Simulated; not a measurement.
AuPt2:
```yaml
crystal:
  lattice:
    - [4.53336, 0.00000, 0.00000]
    - [-2.26668, 3.92601, 0.00000]
    - [0.00000, 0.00000, 26.00000]
  atoms:
    - { symbol: Au, position: [0.00000, 0.00000, 0.50000] }
    - { symbol: Pt, position: [0.33333, 0.66667, 0.50000] }
    - { symbol: Pt, position: [0.66667, 0.33333, 0.50000] }
```
Free-standing layer in the xy plane with vacuum along z and no interaction between images.

Relaxed with r²SCAN+D4.

Question: All from plane-wave PAW r²SCAN+D4, unless another level is named. Give the electronic character.

Answer: metallic.

Question: Predict the gap with spin–orbit coupling.

Answer: none.

Question: What about the work function?

Answer: 6.47 eV.

Space group P6/mmm. The layer was typed in or built on a layer type; whether it exists free-standing was not checked. It is flat by the symmetry kept. The r²SCAN+D4 relaxation kept the symmetry of its start; its stability against distortions is not shown here. The run is not spin-polarised. The pairwise dispersion correction was not fitted to metals. Spin–orbit coupling is left out wherever it is not named.

Potentials: the later of the program's two PAW sets.
